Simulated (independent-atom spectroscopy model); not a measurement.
## Data sheet for K₄HgP₂ from an independent-atom model

Density 2.778 g/cm³ (from a cell in the Crystallography Open Database); formula mass 419 g/mol; mass fractions K 37.3 %, Hg 47.9 %, P 14.8 %.

**Photon attenuation.** Calculated by the mixture rule from the Elam, Ravel and Sieber tables (narrow beam).

| hν (keV) | μ/ρ (cm²/g) | half-value layer (mm) | photo (%) | coherent (%) | incoherent (%) |
| --- | --- | --- | --- | --- | --- |
| 2.02 | 837.6 | 0.00298 | 99.2 | 0.8 | 0.0 |
| 5.57 | 429.3 | 0.00581 | 99.0 | 1.0 | 0.0 |
| 8.048 | 166.0 | 0.0150 | 98.0 | 2.0 | 0.0 |
| 17.48 | 61.84 | 0.0403 | 97.4 | 2.4 | 0.2 |
| 20 | 43.77 | 0.0570 | 96.9 | 2.9 | 0.2 |
| 58.8 | 2.637 | 0.946 | 85.3 | 10.0 | 4.7 |
| 80 | 1.237 | 2.02 | 77.2 | 12.9 | 9.9 |
| 140.5 | 1.159 | 2.15 | 85.0 | 5.2 | 9.8 |
| 200 | 0.5205 | 4.79 | 73.8 | 6.1 | 20.1 |
| 511 | 0.1164 | 21.4 | 30.1 | 4.8 | 65.1 |

**Core-loss edges.** Calculated core-loss signals from Born partial cross sections, each subshell integrated from its own tabulated edge; fine structure, white lines and giant resonances are missing. The tabulated P 2p energy lies about 5 eV above that of elemental phosphorus, near the values of phosphates. Listed are K, p, d and f edges from 35 to 3200 eV; where a pair is split by more than 0.35 of the window only the lower edge is given, and overlap of windows is ignored.

Conditions: 80 keV beam, collection semi-angle 20 mrad, window 100 eV.

| edge (eV) | assignment | relative intensity | cross section (b) |
| --- | --- | --- | --- |
| 64 | Hg O2,3 | 51.6 | 106000 |
| 100 | Hg N6,7 | 16.3 | 33400 |
| 135 | P L2,3 | 100.0 | 103000 |
| 295 | K L2,3 | 60.6 | 31100 |
| 359 | Hg N4,5 | 1.6 | 3270 |
| 577 | Hg N3 | 0.46 | 944 |
| 2146 | P K | 0.049 | 49.9 |
| 2295 | Hg M5 | 0.059 | 121 |

**Electron-excited X-ray lines.** Simulated for a thin foil from relativistic binary-encounter-Bethe cross sections with tabulated yields, Coster-Kronig feeding and branching; no absorption or detector response. Only a fixed set of main lines is modelled (Kα, Kβ; from Sc Lℓ, Lη, Lα, Lβ1-4,6,15, Lγ1-3; from Gd Mα and Mβ, which are rough), and Siegbahn partners within 80 eV are merged at their weighted mean. Lines under 0.5 % are left out.

Conditions: 300 keV beam, spectrum up to 20 keV.

| energy (keV) | assignment | relative intensity |
| --- | --- | --- |
| 2.010 | P Kα1,2 | 44.6 |
| 2.136 | P Kβ1,3 | 2.0 |
| 2.195 | Hg Mα1,2 | 39.5 |
| 2.281 | Hg Mβ | 21.1 |
| 3.313 | K Kα1,2 | 100.0 |
| 3.590 | K Kβ1,3 | 11.6 |
| 8.722 | Hg Lℓ | 1.4 |
| 9.899 | Hg Lα2 | 2.8 |
| 9.989 | Hg Lα1 | 24.4 |
| 11.561 | Hg Lβ4 | 1.3 |
| 11.824 | Hg Lβ1 | 9.7 |
| 11.923 | Hg Lβ2,15 | 5.1 |
| 11.992 | Hg Lβ3 | 1.4 |
| 13.830 | Hg Lγ1 | 1.9 |

**X-ray fluorescence.** Calculated with the Sherman equation for a thick sample under monochromatic light: primary fluorescence only, ideal detector. Only a fixed set of main lines is modelled (Kα, Kβ; from Sc Lℓ, Lη, Lα, Lβ1-4,6,15, Lγ1-3; from Gd Mα and Mβ, which are rough), and Siegbahn partners within 80 eV are merged at their weighted mean. Lines under 1 keV or 0.3 % are left out.

Conditions: 17.479 keV photons, incidence 45°, take-off 45° from the surface.

```csv
energy (keV),assignment,relative intensity,depth (μm)
2.195,"Hg Mα1,2",2.3,2.4
2.281,Hg Mβ,1.5,2.6
3.313,"K Kα1,2",1.6,2.3
8.722,Hg Lℓ,4.5,13
9.899,Hg Lα2,11.2,16
9.989,Hg Lα1,100.0,16
10.647,Hg Lη,1.9,18
11.481,Hg Lβ6,1.7,20
11.561,Hg Lβ4,6.8,20
11.824,Hg Lβ1,79.9,21
11.923,"Hg Lβ2,15",27.1,21
11.992,Hg Lβ3,8.1,21
13.830,Hg Lγ1,14.1,18
14.158,Hg Lγ2,1.6,19
14.262,Hg Lγ3,1.7,17
```

The depth is the 1/e sampling depth of each line in this geometry.
